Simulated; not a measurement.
# MoS2 with Mn replacing Mo, one structure, two calculations

Cell: a supercell of MoS2 (space group P6_3/mmc) built from an entry of the Crystallography Open Database (COD), with the ions relaxed around the defect (PBE).

Space group P-6m2 (No. 187); a = 6.3380, c = 12.3240 Å, γ = 120.00°.

```csv
site,Wyckoff,site symmetry,x,y,z
Mn,1a,-6m2,0.0000,0.0000,0.0000
Mo2,3j,mm2,0.9966,0.4983,0.0000
Mo5,3k,mm2,0.1669,0.8331,0.5000
Mo8,1f,-6m2,0.6667,0.3333,0.5000
S9,2g,3m.,0.0000,0.0000,0.3731
S10,6n,.m.,0.0005,0.5003,0.3726
S13,6n,.m.,0.1611,0.8389,0.8777
S16,2i,3m.,0.6667,0.3333,0.8728
```

One atom of each set is listed.

First run. All values are calculated (DFT, PBE, plane waves and PAW, scalar-relativistic, collinear spin, 420 eV cutoff, Γ-centred 4×4×2 k-points, Fermi–Dirac smearing 0.01 eV, cell charge -1), not measured. Start moments as typed (μB): 4 on each Mn, none on the rest.

```csv
site,V_zz (10²¹ V/m²),η,m (μB)
Mn,0.053,0.00,1.78
Mo2,-7.93,0.39,0.03
Mo5,-7.44,0.03,0.02
Mo8,-6.59,0.00,0.03
S9,-5.28,0.00,0.00
S10,-5.14,0.01,0.00
S13,-5.12,0.40,-0.02
S16,-4.89,0.00,-0.01
```

Second run. The same atoms and settings, except that the functional is r2SCAN and the cutoff is 500 eV.

Task: Given the first result, estimate the second.

Result: 

| site | V_zz | η | change of V_zz | m (μB) |
| --- | --- | --- | --- | --- |
| Mn | -0.13 | 0.00 | -0.19 | 2.48 |
| Mo2 | -8.17 | 0.47 | -0.24 | -0.06 |
| Mo5 | -7.61 | 0.03 | -0.17 | 0.01 |
| Mo8 | -7.03 | 0.00 | -0.44 | 0.03 |
| S9 | -5.42 | 0.00 | -0.14 | 0.00 |
| S10 | -5.24 | 0.01 | -0.10 | 0.00 |
| S13 | -4.90 | 0.30 | +0.22 | -0.05 |
| S16 | -4.95 | 0.00 | -0.06 | -0.01 |

The largest change of V_zz is on Mo8, from -6.59 to -7.03. In per cent, |V_zz| changes by +2 to +7 on Mo, -4 to +3 on S (all sites that start above 2). V_zz changes sign on Mn (same axis). The absolute magnetisation of the cell goes from 2.6 to 3.7 μB.

The defect repeats with the cell of 24 atoms, so it feels its images: sites between two images don't show the values beside a lone defect, and zeros or small values of η there can come from the images' arrangement. Mo and S carry a gradient in the pure host already, so the values there aren't the defect's effect alone. The relaxation keeps the site symmetry -6m2 of the start, so the impurity can't leave its site; a distortion that would localise the partly filled state isn't explored. A uniform background compensates the cell's charge. The defect cell has no gap above 0.1 eV on its mesh, so the values can hang on the smearing and the k-mesh. Without spin–orbit coupling (the program notes it for Mo) the gradients can shift by some per cent, and by up to a factor of two, as the program warns.
For the second run: The program didn't check the stability of this electronic state in full, so a lower one may lie near.

Run times: of two timed runs behind this (inputs of 24 atoms), the shorter took 2.3 min of wall time and the longer 2.7 min, on 4 threads of Arm Neoverse V1. Launch command: `dft run input.yaml --threads 4 --pin off --max-ram 8192MiB --backend cpu --events-out ev --progress --plain --runs-dir out`. The machines were shared with other jobs. The program was a development build.
